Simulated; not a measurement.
FeTe₂:
```cif
data_Fe2Te4
_chemical_formula_sum 'Fe2 Te4'
_space_group_name_H-M_alt 'Pnnm'
_space_group_IT_number 58
_space_group_name_Hall '-P 2 2n'
_cell_length_a 5.25737
_cell_length_b 6.25707
_cell_length_c 3.89561
_cell_angle_alpha 90.000
_cell_angle_beta 90.000
_cell_angle_gamma 90.000
loop_
_atom_site_label
_atom_site_type_symbol
_atom_site_symmetry_multiplicity
_atom_site_Wyckoff_symbol
_atom_site_fract_x
_atom_site_fract_y
_atom_site_fract_z
_atom_site_occupancy
Fe1 Fe 2 a 0.00000 0.00000 0.00000 1
Te1 Te 4 g 0.22755 0.36142 0.00000 1
```

Relaxed at zero pressure with DFT-PBE with PAW potentials.

Q: The volume is lowered by 9 % and shape and atoms relax at that volume. What pressure results, and how do the axes share the change?

A: 11.3 GPa; a -3.3 %, b -2.9 %, c -3.1 %; the energy rises by 62 meV/atom.

Q: Give the new structure.

A: 
Space group Pnnm (No. 58); a = 5.0856 Å, b = 6.0771 Å, c = 3.7733 Å, α = β = γ = 90.00°

```json
[
 {"atom": "Fe", "site": "2a", "symmetry": "..2/m", "x": "0.0000", "y": "0.0000", "z": "0.0000"},
 {"atom": "Te", "site": "4g", "symmetry": "..m", "x": "0.2261", "y": "0.3604", "z": "0.0000"}
]
```

The phase is kept; no other phase was compared at this pressure.

The workflow started from an entry of the Crystallography Open Database (COD). Its standing as an ambient phase is unchecked. The PBE relaxation kept the symmetry of its start; its stability against distortions is not shown here. The workflow began spin-polarised and lost its moments. Spin–orbit coupling is left out wherever it is not named.

Potentials: the later of the program's two PAW sets.
